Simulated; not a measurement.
MgRh:
```cif
data_MgRh
_chemical_formula_sum 'Rh1 Mg1'
_space_group_name_H-M_alt 'Pm-3m'
_space_group_IT_number 221
_space_group_name_Hall '-P 4 2 3'
_cell_length_a 3.08292
_cell_length_b 3.08292
_cell_length_c 3.08292
_cell_angle_alpha 90.000
_cell_angle_beta 90.000
_cell_angle_gamma 90.000
loop_
_atom_site_label
_atom_site_type_symbol
_atom_site_symmetry_multiplicity
_atom_site_Wyckoff_symbol
_atom_site_fract_x
_atom_site_fract_y
_atom_site_fract_z
_atom_site_occupancy
Rh1 Rh 1 b 0.50000 0.50000 0.50000 1
Mg1 Mg 1 a 0.00000 0.00000 0.00000 1
```

Relaxed with PBEsol.

Decompose the optical modes at the zone centre into irreducible representations, and say which are infrared and Raman allowed.

Point group m-3m: Γ_opt = T1u. Infrared: T1u. Raman: none.

Assign frequencies (DFPT, plane-wave PAW PBEsol).

T1u 286 cm⁻¹.

The workflow started from an entry of the Crystallography Open Database (COD). Whether it is the stable phase at ambient conditions was not checked. The cell was relaxed with PBEsol under the symmetry of its start; of distortions, only those at the zone centre were tested. The run is not spin-polarised. As this level gives no gap, phonon frequencies hold no LO–TO term and depend on the k-mesh and smearing (Fermi–Dirac, 0.1 eV here).

Potentials: the later of the program's two PAW sets.
